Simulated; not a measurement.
**NaB under strains and displacements**

These are results of DFT PBE, scalar-relativistic, plane waves, PAW, not measurements.

Settings: cutoff 420 eV, Γ-centred mesh 12×12×12 on the computed 2-atom cell, Gaussian smearing of 0.10 eV; no spin polarisation.

Reference cell:

```xyz
2
Lattice="0.0000 2.6839 2.6839 2.6839 0.0000 2.6839 2.6839 2.6839 0.0000" Properties=species:S:1:pos:R:3 pbc="T T T"
Na    0.0000    0.0000    0.0000
B     2.6839    2.6839    2.6839
```

Each variant moves atoms of this cell by the vectors given, if any (Å), and then applies a symmetric strain (tensor components, Cartesian axes). The reference cell isn't relaxed at this level. Energies are per atom at zero smearing, counted from the lowest variant. Pressure is positive in compression.

1. strain (xx yy zz yz xz xy, %) 4.50 -4.50 -4.50 0.00 0.00 0.00
2. strain (xx yy zz yz xz xy, %) 2.06 2.06 2.06 4.00 4.00 -4.00
3. strain (xx yy zz yz xz xy, %) 8.44 -0.56 -0.56 0.00 0.00 0.00; moves: Na1 (-0.150, 0.000, 0.000); B2 (0.150, 0.000, 0.000)

```tsv
result	ΔE (meV/atom)	P (GPa)	largest force (eV/Å)
A	0.0	-1.41	0.00
B	33.0	2.13	0.00
C	50.5	-0.64	0.35
```

Which variant gave which result?

A is 2, B is 1, C is 3.

Run times: 3 timed runs behind this (PBE single point; inputs of 2 atoms) took 1.2 to 2.9 s of wall time each, on one thread (processor not recorded). Launch command: `dft run input.yaml --threads 1 --pin off --max-ram 1331MiB --backend cpu --events-out ev --progress --plain --runs-dir out`. The program was a development build.
